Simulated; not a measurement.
# Two states of YbNiO3

```xyz
5
Lattice="3.7442 0.0000 0.0000 0.0000 3.7442 0.0000 0.0000 0.0000 3.7442" Properties=species:S:1:pos:R:3 pbc="T T T"
O     1.8721    1.8721    0.0000
O     0.0000    1.8721    1.8721
O     1.8721    0.0000    1.8721
Ni    1.8721    1.8721    1.8721
Yb    0.0000    0.0000    0.0000
```

Method: r2SCAN; PAW, plane waves to 500 eV, 6×6×6 Γ-centred mesh, methfessel-paxton occupations (width 0.1568 eV), atoms fixed.

State A: Ni4 along (0.00, 0.00, 1.00), Yb5 along (0.00, 0.00, 1.00) (spinors with spin-orbit coupling). State B: Ni4 along (0.27, 0.87, 0.40), Yb5 along (0.27, 0.87, 0.40) (spinors with spin-orbit coupling).

Question: Which state is lower, and how do they differ?

Answer: State B is lower by 12.3 meV an atom at zero smearing; in free energy at this smearing B lies -11.6 meV an atom from A.

```json
{"state": "A", "free energy (meV/atom)": "11.6", "largest moment in a small sphere (μB)": "0.68", "net moment (μB/cell)": "1.23", "gap on mesh (eV)": "metal", "pressure (GPa)": "-7.2", "largest force (eV/Å)": "0.00"}
{"state": "B", "free energy (meV/atom)": "0.0", "largest moment in a small sphere (μB)": "0.69", "net moment (μB/cell)": "1.30", "gap on mesh (eV)": "metal", "pressure (GPa)": "-7.3", "largest force (eV/Å)": "0.00"}
```

Origin: a known structure type with other elements, at an estimated volume, so it need not be a known compound. Caveats: semilocal functionals often miss the gap of such magnets; wide smearing; f shells without a U or exact exchange are poorly placed.

Timing: of two timed runs behind this (inputs of 5 atoms), the shorter took 4.3 min of wall time and the longer 8.7 min, on 2 threads (processor not recorded). The program was a development build.
